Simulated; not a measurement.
NbAu₂ (space group P6/mmm)

```xyz
3
Lattice="4.6874 0.0000 0.0000 -2.3437 4.0594 0.0000 0.0000 0.0000 2.7672" Properties=species:S:1:pos:R:3 pbc="T T T"
Nb     0.0000     0.0000     0.0000
Au     2.3437     1.3531     1.3836
Au     0.0000     2.7063     1.3836
```

Equation-of-state scan: isotropic scaling of the cell above, V₀ being its volume. Symmetry pins the atoms to their sites.

The numbers are results of PBE (plane waves to 420 eV, PAW, scalar-relativistic), not measurements. k mesh 12×12×17 (Γ-centred), Fermi-Dirac smearing 0.05 eV. E stands for the smeared free energy. With the shape held, the modulus is that of even scaling; a crystal free to change shape is softer. NbAu2 is run without spin polarisation. NbAu2 was relaxed with its symmetry unable to fall. Spin-orbit coupling is left out, though Au is heavy. ΔE is measured from the relaxed starting cell. The last digit holds for this mesh only.

```tsv
V (Å³/atom)	ΔE (meV/atom)
16.499	40.1
16.762	21.8
17.025	9.4
17.289	2.3
17.552	0.0
17.815	2.1
18.078	8.3
18.342	18.1
18.605	31.2
```

**Question.** What is the fitted pressure derivative B₀′?

**Answer.** 5.2.

**Question.** What bulk modulus at fixed cell shape B₀ follows from a third-order Birch-Murnaghan fit?

**Answer.** 179 GPa.

(Under strain, the slope of the energy per volume gives the stress and its curvature an elastic modulus.)
